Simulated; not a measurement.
# Hf5Br: balancing the decomposition

Computed with DFT PBE, scalar-relativistic, plane waves, PAW. All cells share a 420 eV cutoff and Γ-centred k meshes spaced at most about 0.3 Å⁻¹ (about 0.25 or finer for metals, 2π included). No spin polarisation.

The zero of energy is the elements' standard structures at the same level; no fitted shifts are applied. The references include crystalline Br.

Temperature and zero-point effects are left out. Weakly bound directions are ill-defined at this level, which has no dispersion term (HfBr4 Pa-3). Spin–orbit coupling, which can matter for Hf, is left out. A magnetic state wasn't ruled out in cells without spin, among them Hf5Br P-62m. The reference form of Br is held partly by dispersion forces, which this level lacks.

A trial structure of Hf5Br (reached from: Mg5Ga type (P-62m); relaxed: space group P-62m (No. 189), a = 5.459 Å, c = 5.170 Å) has a formation energy of 0.214 eV/atom. At its composition the lowest mixture among the elements and 2 reference phases computed alike (others may be missing) consists of these:

```tsv
phase	source	ΔE_f (eV/atom)
Hf (solid)	element	-0.001
HfBr4 (Pa-3)	Materials Project	-1.379
```

The lowest database cell of Hf (-0.001) lies slightly below the reference, hence the non-zero entry.

Question: Write the balanced decomposition and find its energy per atom, per formula unit and per mole of formula units.

Answer: Balancing Hf and Br gives 4 Hf5Br → 19 Hf + HfBr4. The left side holds 24 atoms, and the products take 19/24 (Hf) and 5/24 (HfBr4) of them. The mixture therefore lies at 19/24 × (-0.001) + 5/24 × (-1.379) = -0.288 eV/atom. The reaction energy is -0.288 − (0.214) = -0.502 eV/atom. Times 6 atoms that is -3.012 eV per Hf5Br, and times 96.485 it is -291 kJ per mole of Hf5Br. Decomposition is downhill, so the trial structure is unstable against this mixture.
